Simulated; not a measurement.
An input:

Input:
```yaml
crystal:
  lattice:
    - [6.8669616766, 0.0, 0.0]
    - [0.0, 3.773111307, 0.0]
    - [0.0, 0.0, 5.2258706571]
  atoms:
    - { symbol: Hf, position: [0.6754944337, 0.25, 0.3741244835] }
    - { symbol: Hf, position: [0.3245055663, 0.75, 0.6258755165] }
    - { symbol: Hf, position: [0.8245055663, 0.75, 0.8741244835] }
    - { symbol: Hf, position: [0.1754944337, 0.25, 0.1258755165] }
    - { symbol: Si, position: [0.5429676354, 0.25, 0.8610196119] }
    - { symbol: Si, position: [0.4570323646, 0.75, 0.1389803881] }
    - { symbol: Si, position: [0.9570323646, 0.75, 0.3610196119] }
    - { symbol: Si, position: [0.0429676354, 0.25, 0.6389803881] }
kpoints:
  mp_grid: { grid: [6, 11, 8] }
hamiltonian:
  xc: r2scan
  pseudopotentials: { paw: { folder: ./paw }, kind: paw }
scf:
  occupations: { method: gaussian, width: 0.05 }
relax:
  f_tol: 0.01
  max_steps: 60
  cell: { stress_tol: 0.015 }
output: { eigenvalues: true }
```

Question: How many symmetry operations and irreducible k-points will the run report?

Answer: 8 operations, 120 of 528 k-points.

Question: With a cutoff of 500 eV, how many plane waves at Γ?

Answer: 3439.

It took roughly 16 core-minutes on shared server cores.

Space group Pnma. The workflow started from a Materials Project entry (that database holds measured and hypothetical structures alike); the Crystallography Open Database files this formula in space group No. 62, but the cells were not matched. Its standing as an ambient phase is unchecked. Symmetry was held in the r²SCAN relaxation; its stability against distortions is not shown here. No spin polarisation was allowed. Scalar-relativistic: spin–orbit coupling is off unless named, which matters more the heavier the elements.

Potentials: the earlier of the program's two PAW sets. The files were generated under PBE; for other functionals the program regenerates the frozen cores, and for LDA and PBEsol the local potential too.

The program is a plane-wave DFT code.
